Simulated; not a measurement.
N: input, output and frames of a trajectory

Computed with an electronic-structure code, DFT PBE+D3(BJ), scalar-relativistic, plane waves, PAW. Cutoff 420 eV, shifted (0.5, 0.5, 0.5 steps) 2×2×2 k-points, Fermi–Dirac smearing of 0.16 eV. The mesh is coarse. No spin polarisation.

16 atoms, starting at 1.06 times the perfect crystal's volume (space group Pa-3, the cell as given, not relaxed at this level); constant energy, velocities drawn at 1800 K, fixed cell; 113 steps of 4 fs. The run is short and not equilibrated. The time step is on the long side.

The run was cut off at its time limit.

Command:
```bash
dft run input.yaml --threads 4 --pin off --max-ram 5120MiB --backend cpu --events-out ev --progress --plain --runs-dir out
```

Input:
```yaml
crystal:
  lattice:
    - [-5.6695751054, 5.6695751054, 0.0]
    - [0.0, 5.6695751054, -5.6695751054]
    - [-5.6695751054, 0.0, -5.6695751054]
  atoms:
    - { symbol: "N", position: [0.528698665, 0.528698665, 0.413904005] }
    - { symbol: "N", position: [0.028698665, 0.028698665, 0.913904005] }
    - { symbol: "N", position: [0.028698665, 0.913904005, 0.528698665] }
    - { symbol: "N", position: [0.528698665, 0.413904005, 0.028698665] }
    - { symbol: "N", position: [0.913904005, 0.528698665, 0.528698665] }
    - { symbol: "N", position: [0.413904005, 0.028698665, 0.028698665] }
    - { symbol: "N", position: [0.528698665, 0.028698665, 0.528698665] }
    - { symbol: "N", position: [0.028698665, 0.528698665, 0.028698665] }
    - { symbol: "N", position: [0.971301335, 0.971301335, 0.086095995] }
    - { symbol: "N", position: [0.471301335, 0.471301335, 0.586095995] }
    - { symbol: "N", position: [0.471301335, 0.586095995, 0.971301335] }
    - { symbol: "N", position: [0.971301335, 0.086095995, 0.471301335] }
    - { symbol: "N", position: [0.586095995, 0.971301335, 0.971301335] }
    - { symbol: "N", position: [0.086095995, 0.471301335, 0.471301335] }
    - { symbol: "N", position: [0.971301335, 0.471301335, 0.971301335] }
    - { symbol: "N", position: [0.471301335, 0.971301335, 0.471301335] }
basis:
  ecutwfc: 420
kpoints:
  mp_grid: { grid: [2, 2, 2], shift: [0.5, 0.5, 0.5] }
hamiltonian:
  xc: pbe
  dispersion: d3bj
scf:
  occupations: { method: fermi_dirac, width: 0.1551 }
  lower_state_search: "off"
  convergence: { dr2_threshold: 1.0e-07 }
output:
  forces: true
  stress: true
md:
  timestep: 4.0
  n_steps: 113
  ensemble: nve
  temperature: 1800.0
  initial_velocities: maxwell_boltzmann
  seed: 33697
```

Output (its end):
```
...
  k-point 1: bands = ["-30.2909", "-29.1481", "-27.2171", "-27.1464", "-25.4176", "-21.9718", "-19.6533", "-16.7534", "-15.5568", "-13.8604", "-13.7627", "-13.3525", "-13.2593", "-13.1259", "-12.9956", "-12.8064", "-12.5394", "-10.6840", "-9.7787", "-8.6008", "-8.4680", "-8.0753", "-6.9510", "-6.3717", "-6.3513", "-5.8920", "-5.8160", "-4.7583", "-4.4406", "-3.5110", "-3.3125", "-2.7787", "-2.6742", "-2.4946", "-2.4131", "-2.2992", "-2.0986", "-2.0097", "-1.8779", "-1.6865", "-1.5980", "-1.4433", "-1.3941", "-1.3518", "-1.2783", "-1.1871", "-1.0347", "-0.8147", "-0.6669", "-0.2761", "0.0080", "1.2106", "1.7285", "2.1619", "2.4837", "3.9982", "5.0308", "5.1607"]
  k-point 2: bands = ["-30.2909", "-29.1481", "-27.2172", "-27.1464", "-25.4177", "-21.9715", "-19.6532", "-16.7583", "-15.5491", "-13.9297", "-13.6902", "-13.3412", "-13.2451", "-13.1235", "-13.0029", "-12.8319", "-12.5441", "-10.6539", "-9.8342", "-8.6037", "-8.4393", "-8.0643", "-6.9868", "-6.3543", "-6.3187", "-5.8901", "-5.8157", "-4.7476", "-4.4192", "-3.5340", "-3.4253", "-2.8544", "-2.6833", "-2.4805", "-2.3911", "-2.2757", "-2.0266", "-1.9397", "-1.8658", "-1.7051", "-1.5944", "-1.4982", "-1.4147", "-1.3229", "-1.2269", "-1.1098", "-1.0598", "-0.8422", "-0.6813", "-0.3775", "0.0548", "1.2452", "1.7750", "2.0494", "2.5322", "3.9939", "4.8869", "5.2356"]
  k-point 3: bands = ["-30.2909", "-29.1480", "-27.2171", "-27.1465", "-25.4176", "-21.9718", "-19.6532", "-16.7531", "-15.5563", "-13.8940", "-13.7370", "-13.3484", "-13.2370", "-13.1142", "-13.0015", "-12.8273", "-12.5471", "-10.6915", "-9.7624", "-8.5970", "-8.4580", "-8.0795", "-6.9942", "-6.3658", "-6.3508", "-5.8720", "-5.8145", "-4.7500", "-4.4305", "-3.5365", "-3.2851", "-2.8088", "-2.6693", "-2.5439", "-2.4678", "-2.2450", "-2.0614", "-2.0060", "-1.8476", "-1.7750", "-1.5735", "-1.4648", "-1.4033", "-1.3459", "-1.2213", "-1.1776", "-1.0028", "-0.8098", "-0.7059", "-0.2594", "0.0506", "1.2054", "1.7123", "2.1535", "2.4601", "4.0050", "4.9159", "5.1877"]
End of that report.
Error: SIGTERM received: cancelled by the caller after 2 completed SCF iterations
```

Frames along the run (Å, eV/Å; dE is the potential energy from the first frame):

```xyz
16
Lattice="-5.670 5.670 0.000 0.000 5.670 -5.670 -5.670 0.000 -5.670" Properties=species:S:1:pos:R:3:forces:R:3 pbc="T T T" time_fs=0.00 dE_eV=0.0000 T_K=1800
N    -5.344    5.995   -5.344   -1.915   -1.915   -1.915
N    -5.344    0.325   -5.344   -1.915   -1.915   -1.915
N    -3.160    5.344   -8.179    1.915    1.915   -1.915
N    -3.160    5.344   -2.509    1.915    1.915   -1.915
N    -8.179    8.179   -5.995   -1.915    1.915    1.915
N    -2.509    2.509   -0.325   -1.915    1.915    1.915
N    -5.995    3.160   -3.160    1.915   -1.915    1.915
N    -0.325    3.160   -3.160    1.915   -1.915    1.915
N    -5.995   11.014   -5.995    1.915    1.915    1.915
N    -5.995    5.344   -5.995    1.915    1.915    1.915
N    -8.179    5.995   -8.830   -1.915   -1.915    1.915
N    -8.179    5.995   -3.160   -1.915   -1.915    1.915
N    -8.830    8.830  -11.014    1.915   -1.915   -1.915
N    -3.160    3.160   -5.344    1.915   -1.915   -1.915
N   -11.014    8.179   -8.179   -1.915    1.915   -1.915
N    -5.344    8.179   -8.179   -1.915    1.915   -1.915
16
Lattice="-5.670 5.670 0.000 0.000 5.670 -5.670 -5.670 0.000 -5.670" Properties=species:S:1:pos:R:3:forces:R:3 pbc="T T T" time_fs=20.00 dE_eV=38.6772 T_K=72122
N    -5.448    6.134   -5.348    3.831    5.860    3.055
N    -5.324   -0.252   -5.533    1.547    0.767    0.774
N    -3.367    5.398   -8.353   -4.092   -4.429    5.446
N    -3.149    5.672   -2.618   -0.377   -0.196    0.326
N    -8.012    8.180   -5.946   -5.072    3.213    2.917
N    -2.533    2.854   -0.132  134.812 -157.208 -161.153
N    -5.952    3.273   -2.905    4.199   -2.335    3.281
N    -0.447    3.002   -3.426    7.826   -6.041    9.562
N    -6.234   10.696   -5.985   -1.544   -0.541   -0.762
N    -5.967    5.320   -5.775   -3.782   -5.890   -3.106
N    -8.005    5.985   -8.956    0.406    0.168   -0.315
N    -8.504    5.976   -3.385    4.122    4.449   -5.358
N    -8.570    8.952  -11.033 -134.784  157.109  161.134
N    -3.214    3.077   -5.433    4.951   -3.252   -2.931
N   -10.861    7.957   -7.971   -7.856    6.074   -9.465
N    -5.125    8.491   -7.915   -4.188    2.251   -3.406
16
Lattice="-5.670 5.670 0.000 0.000 5.670 -5.670 -5.670 0.000 -5.670" Properties=species:S:1:pos:R:3:forces:R:3 pbc="T T T" time_fs=36.00 dE_eV=45.0077 T_K=408693
N    -5.502    6.257   -5.324   -0.944   -2.280   -0.793
N    -5.329   -0.681   -5.735   -3.718   -0.315   -0.589
N    -3.526    5.470   -8.476  -17.734  -19.719   31.509
N    -3.111    5.930   -2.715    0.743    0.206   -0.309
N    -7.932    8.161   -5.928   53.165    4.119  139.260
N     3.140   -3.219   -6.677  -46.066  -10.170 -147.020
N    -5.899    3.355   -2.704    6.192   -2.006    3.912
N    -0.693    2.982   -3.746   -0.808    0.117    0.292
N    -6.424   10.465   -5.961    4.199    1.180    0.331
N    -5.969    5.285   -5.634    1.019    2.181    0.728
N    -7.884    5.974   -9.043   -0.811    0.799    1.076
N    -8.788    5.922   -3.527   17.777   19.730  -31.505
N   -13.699   15.445   -4.433   -1.483   -4.315   -0.821
N    -3.383    3.081   -5.445   -3.946    7.499    9.964
N   -10.752    7.551   -7.632   -1.597    1.323   -1.589
N    -4.962    8.734   -7.734   -5.988    1.652   -4.445
16
Lattice="-5.670 5.670 0.000 0.000 5.670 -5.670 -5.670 0.000 -5.670" Properties=species:S:1:pos:R:3:forces:R:3 pbc="T T T" time_fs=56.00 dE_eV=127.5723 T_K=3095565
N    -5.335    6.272   -4.889   -2.080   -6.532   -4.084
N    -5.266   -1.180   -6.006    2.321    0.078    1.340
N    -3.695    5.599   -8.726 -155.017 -170.719  447.229
N    17.625   20.858   -0.227   -0.444    2.096   -0.923
N    -4.567    8.324    1.933   -0.009    5.193   -5.366
N     7.958  -11.440  -23.060   -1.349    0.875    0.742
N    -6.841    3.846   -3.036   -4.960   -2.738   -1.260
N    -1.167    2.695   -4.199    0.853   -0.634    1.098
N    -6.114   10.043   -6.682   -2.364   -0.057   -1.336
N    -6.079    5.014   -5.487    2.897    5.876    2.555
N    -6.344    6.105   -9.733   -0.142    0.214   -0.129
N    -9.176    5.806   -3.601  154.971  170.839 -447.017
N   -42.730    8.654    2.313    4.965    1.961    1.019
N    -4.557    3.600   -4.834    0.679   -7.074    7.501
N   -10.967    7.602   -7.486   -0.269    0.973   -0.921
N    -3.459    8.916   -6.994   -0.053   -0.352   -0.449
16
Lattice="-5.670 5.670 0.000 0.000 5.670 -5.670 -5.670 0.000 -5.670" Properties=species:S:1:pos:R:3:forces:R:3 pbc="T T T" time_fs=76.00 dE_eV=106.3608 T_K=5800839
N    -2.830    6.428   -2.336   -0.168   -3.429   -7.869
N    -4.915   -1.626   -7.022   -6.563    2.930    3.158
N   -15.437   -0.285   20.239    5.280    0.481    2.780
N    41.991   38.261    3.849   -1.131    2.648   -5.496
N    -3.225    1.191   20.726   -2.515   -4.264   -1.397
N    12.505  -19.282  -39.121    0.205    3.142   -0.790
N    -8.169    4.120   -3.459   -3.321    0.308    3.379
N    -1.711    2.239   -4.893  -93.827 -235.053 -193.820
N    -3.857    8.886   -9.843    4.019   -1.184   -0.334
N    -7.973    4.088   -7.343   -0.159    1.027   -0.463
N    -2.639    8.644  -10.097  -25.775   10.659    4.641
N    -1.487   14.083  -27.151  116.026  225.438  189.582
N   -79.973   -1.312   10.213    8.276   -0.287   -0.095
N    -2.893    0.280   -9.770    0.201    2.141    8.466
N   -10.886    8.103   -7.564    0.625    0.730   -0.072
N     0.787   16.894  -17.143   -1.170   -5.287   -1.669
16
Lattice="-5.670 5.670 0.000 0.000 5.670 -5.670 -5.670 0.000 -5.670" Properties=species:S:1:pos:R:3:forces:R:3 pbc="T T T" time_fs=92.00 dE_eV=59.0398 T_K=20781268
N     2.281    7.975    2.078   -1.594    5.996   -0.113
N    -4.558   -1.263   -7.424    4.324   -0.996  -10.847
N   -25.164   -4.249   44.754    5.421    4.559   -2.681
N    60.658   52.982    8.208   -1.841   -1.061    3.256
N    -3.980   -7.065   42.017   -3.862    0.806   10.834
N    16.216  -25.031  -52.040   -3.404   -4.954   -0.009
N    -9.490    3.939   -3.630    0.054   -3.298    1.120
N    19.428    8.053    5.281    3.166   -5.208   -5.710
N    -1.552    7.928  -12.355   -2.458    0.307    4.039
N   -37.758  -16.813  -31.915   -1.263   -2.606    0.576
N     0.047   12.663  -10.042   -4.881    0.961    3.533
N     9.542   29.069  -37.999    4.933    4.211    1.431
N  -110.346  -10.050   15.515   -1.425    6.308    2.738
N    -0.991   -3.440  -14.481    1.009   -5.519   -5.874
N   -10.714    8.616   -7.749   -1.022    4.583   -2.906
N     5.669   27.400  -30.932    2.840   -4.089    0.614
16
Lattice="-5.670 5.670 0.000 0.000 5.670 -5.670 -5.670 0.000 -5.670" Properties=species:S:1:pos:R:3:forces:R:3 pbc="T T T" time_fs=112.00 dE_eV=66.0276 T_K=23339982
N     8.428   11.346   11.266   -8.030  -11.429   -0.513
N    -1.893    0.628   -6.533    1.346   -0.478    1.312
N   -42.883   -9.337   71.821   -0.694   -4.944   -3.744
N    87.466   73.437   14.058    0.971    3.191    0.842
N    -5.244  -16.719   69.330    6.837   11.365    0.534
N    13.272  -40.823  -68.190    8.774   11.979    1.715
N   -11.430    3.323   -3.335   -1.328   -1.269  -10.573
N    79.416   38.172   43.471 -101.128   47.043   47.339
N     1.249    6.979  -15.686   -8.782   -9.452   -2.288
N  -107.692  -65.014  -85.933   -2.053   -0.941    3.150
N     9.718   26.606  -10.447    2.368    2.488   -0.985
N    22.984   47.634  -51.009   -0.982    1.350    1.592
N  -150.694  -21.774   20.058    1.864    1.211    4.696
N     5.769  -11.396  -21.551   -2.115   -0.776   -1.382
N   -10.588    9.507   -7.863  102.963  -43.375  -44.015
N    11.409   38.144  -50.171   -0.012   -5.964    2.320
16
Lattice="-5.670 5.670 0.000 0.000 5.670 -5.670 -5.670 0.000 -5.670" Properties=species:S:1:pos:R:3:forces:R:3 pbc="T T T" time_fs=128.00 dE_eV=189.3954 T_K=31146168
N    17.044   20.033   23.370   89.204  -60.440   76.610
N     0.805    1.615   -4.089   10.652    3.539    2.446
N   -61.212  -16.567   84.354   -0.174    0.512    1.036
N   113.076   91.749   18.485   18.587  -19.329   51.230
N    -6.150  -24.902   90.880  608.531   -3.762 -106.741
N    23.514  -57.011  -66.868   -1.718    1.229    0.606
N   -17.698    1.305    0.685  -29.004   16.166  -54.093
N   124.396   67.605   77.750   -0.619   -0.121    0.841
N     3.490    5.330  -18.381    2.115   -8.588    5.486
N  -163.566 -103.957 -128.375    0.104    3.018   -2.043
N    18.269   41.030  -10.585   -2.404   -5.526    0.829
N    33.293   62.927  -61.489    4.747    0.110   -0.291
N  -200.670  -31.261   10.039    0.279    0.529   -0.187
N    15.069  -18.511  -29.071   -7.707   11.299   -9.783
N    -6.342    8.156   -9.591    2.256   -2.182    0.124
N    15.970   43.172  -67.826 -694.848   63.547   33.930
16
Lattice="-5.670 5.670 0.000 0.000 5.670 -5.670 -5.670 0.000 -5.670" Properties=species:S:1:pos:R:3:forces:R:3 pbc="T T T" time_fs=148.00 dE_eV=48.4348 T_K=179367677
N   170.768  141.286  -92.408    6.700    5.640   -5.572
N     5.353    2.465   -0.269  -25.139   -8.475   -7.752
N   -84.109  -25.412  100.895    1.064    0.051    4.605
N   145.724  112.960   26.238   -3.937   -7.811    1.601
N    26.203  -35.531  111.536    2.676    8.108   -1.961
N    58.147  -77.103  -48.169   11.553    4.059    4.109
N   -31.892   -1.913    6.033   -0.259   -1.194   -1.624
N   181.956   99.549  112.102  -23.959   41.809  -49.225
N  -124.877 -110.334  112.376   -4.272   -0.723    0.916
N  -234.181 -150.951 -183.930   -0.469   -0.366   -1.251
N    28.622   59.444  -10.797    6.679    4.256   26.704
N    46.306   81.971  -74.408   43.722  -36.842   29.209
N  -286.473  -42.521  -19.205   -7.359   -4.919   -7.127
N    26.247  -26.767  -39.194   -8.404   -3.468    9.398
N   -14.329   29.476  -21.074    8.086    4.540   -8.375
N    -4.177   34.093  -70.438   -6.682   -4.662    6.345
16
Lattice="-5.670 5.670 0.000 0.000 5.670 -5.670 -5.670 0.000 -5.670" Properties=species:S:1:pos:R:3:forces:R:3 pbc="T T T" time_fs=168.00 dE_eV=60.7235 T_K=179981004
N   353.021  289.857 -243.443   -2.141   -3.994   -1.073
N     8.868    1.411    1.385    0.415   -2.515    2.173
N  -106.858  -34.516  118.222    6.208    1.153    2.134
N   178.391  133.248   34.437   -0.462   -0.494    0.181
N    62.810  -45.295  131.758   -3.096    1.402   -1.243
N    93.381  -97.417  -29.208   -4.778    2.967   -1.856
N   -45.217   -4.180   12.933    0.293   -0.779   -0.338
N   238.008  132.466  141.724   17.496    1.418    7.054
N  -284.338 -254.900  279.209    4.503   -0.334    2.131
N  -304.793 -198.039 -240.115   -3.108    0.860   -0.323
N    39.350   77.876  -10.699    0.628    0.998    0.351
N    64.729   95.229  -86.516    0.922    3.484    2.921
N  -374.974  -50.289  -47.576    0.927   -1.501   -1.426
N    36.894  -34.258  -48.197    1.564    1.063    1.149
N   -43.278   83.105  -58.857   -1.033   -3.897   -3.120
N    -6.708   -3.585  -45.771  -18.339    0.170   -8.716
16
Lattice="-5.670 5.670 0.000 0.000 5.670 -5.670 -5.670 0.000 -5.670" Properties=species:S:1:pos:R:3:forces:R:3 pbc="T T T" time_fs=184.00 dE_eV=143.7676 T_K=191815880
N   490.378  408.580 -376.851   -7.149   -0.953   -6.762
N    11.622    0.410    2.396    1.966   -3.568    7.408
N  -124.199  -42.967  132.404   -0.117   -2.905   37.001
N   204.631  149.837   40.723    0.730    2.772  -34.900
N    97.061  -52.770  147.785    3.104    4.425   -3.124
N   122.874 -114.683  -14.614   -2.542    0.545   -2.483
N   -56.792   -5.721   21.019    2.075    1.630   -7.516
N   283.589  158.884  165.659 -121.662  190.756 -422.376
N  -418.571 -368.672  420.819  115.932  -30.953  -24.906
N  -361.542 -235.024 -285.413    0.670    1.234    0.566
N    47.742   93.121  -10.879   -0.624    0.222   -1.312
N    98.441   89.836 -107.954    3.189   -5.165    4.109
N  -451.659  -45.633  -54.239   -2.692    0.042    0.775
N    45.529  -39.781  -54.868   -4.359 -164.996  444.568
N   -70.245  129.045  -90.456   -5.682    2.352   -0.286
N    -9.572  -33.749  -26.244   17.161    4.562    9.238
16
Lattice="-5.670 5.670 0.000 0.000 5.670 -5.670 -5.670 0.000 -5.670" Properties=species:S:1:pos:R:3:forces:R:3 pbc="T T T" time_fs=204.00 dE_eV=337.9477 T_K=195294202
N   660.722  557.048 -548.097    5.806   -5.011    0.164
N    14.466   -0.374    3.957    1.096    1.328    0.433
N  -144.906  -57.345  153.334   -6.724   -2.344    1.617
N   236.950  170.750   46.575   -4.673    2.977    2.938
N   139.888  -64.066  167.055    9.330   -2.599   -3.132
N   158.628 -137.258    2.664 1300.191 -840.649  530.105
N   -68.484   -6.646   30.877 -1302.130  839.019 -531.773
N   333.787  202.070  172.384   -9.142    2.967    2.931
N  -583.277 -509.315  599.556   34.708  141.065  188.962
N  -433.401 -278.032 -342.510    0.291    2.073   -1.095
N    58.496  112.269  -11.195    1.048    1.232   -0.329
N   142.322   79.890 -138.066  -33.947 -138.798 -186.650
N  -546.226  -38.616  -56.491   -1.612   -0.976    0.069
N    52.255  -54.714  -37.904    1.691   -0.173   -0.306
N  -104.203  186.727 -130.436    5.626    1.582   -3.266
N    -7.731  -71.677   -2.416   -1.556   -1.691   -0.669
```

Run times: of two timed runs behind this (inputs of 16 atoms; 1 unconverged or failed), the shorter lasted 1.1 s of wall time and the longer 2.7 min, on 4 threads (processor not recorded). The program was a development build.
